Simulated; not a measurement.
**Alloying Pt with Pd**

Theory: DFT PBEsol, scalar-relativistic, plane waves, PAW. Settings: 420 eV cutoff, 16×16×16 k-mesh, Gaussian smearing of 0.10 eV, no spin polarisation.

Starting point, cell and atoms relaxed:

```
CELL_PARAMETERS angstrom
0.00000 1.95903 -1.95903
3.91806 0.00000 0.00000
-1.95903 -3.91806 -1.95903
ATOMIC_POSITIONS crystal
Pt 0.33333 0.33333 0.66667
Pt 0.66667 0.66667 0.33333
Pt 0.00000 0.00000 0.00000
```

Pd takes some of the 3 Pt sites (atoms counted from 1 in the order above); cell and atoms are relaxed within the symmetry of each ordered start. The mixing energy is per mixed site over the two end members in this structure and cell, which needn't be the stable phases, so a gain doesn't show that the mixture is stable. These are small ordered cells, not random alloys.

Spin–orbit coupling is left out, which can shift energies with elements as heavy as these.

Q: Give the relaxed cell with Pd on sites 2.

A:
```
CELL_PARAMETERS angstrom
0.00000 1.94893 -1.94893
3.90287 0.00000 0.00000
-1.95143 -3.90009 -1.95116
ATOMIC_POSITIONS crystal
Pt 0.33345 0.33345 0.66690
Pd 0.66667 0.66667 0.33333
Pt 0.99988 0.99988 0.99977
```
Mixing energy -23.7 meV/site, space group Immm (71).

Cost: 4 runs of about 19 core-minutes in all, on AMD EPYC (Zen 3) (shared hosts).